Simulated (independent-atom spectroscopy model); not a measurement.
## Neutron scattering length density of BaTi₄O₉

Material: BaTi₄O₉, density 4.475 g/cm³ (from a DFT-relaxed cell). Computed from tabulated neutron scattering lengths and cross sections; absorption goes as the wavelength, and magnetic scattering is left out.

Input settings:

```yaml
task: "neutron"
elements: ["Ba", "Ti", "O"]
counts: [1, 4, 9]
density: 4.475   # g/cm^3
wavelength: 1.798   # A
hydrogen: "none present"
```

Wavelength 1.798 Å.

| Property | Result |
| --- | --- |
| Scattering length density | 2.50 × 10⁻⁶ Å⁻² |
| Critical q | 0.0112 Å⁻¹ |
| Absorption coefficient | 0.145 cm⁻¹ |
| Incoherent coefficient | 0.0663 cm⁻¹ |
| N × coherent cross section (no crystal structure) | 0.269 cm⁻¹ |
| 1/e length, absorption and incoherent | 47.3 mm |
| X-ray scattering length density at Cu Kα (rₑNΣf₁, Henke) | 34.8 × 10⁻⁶ Å⁻² |
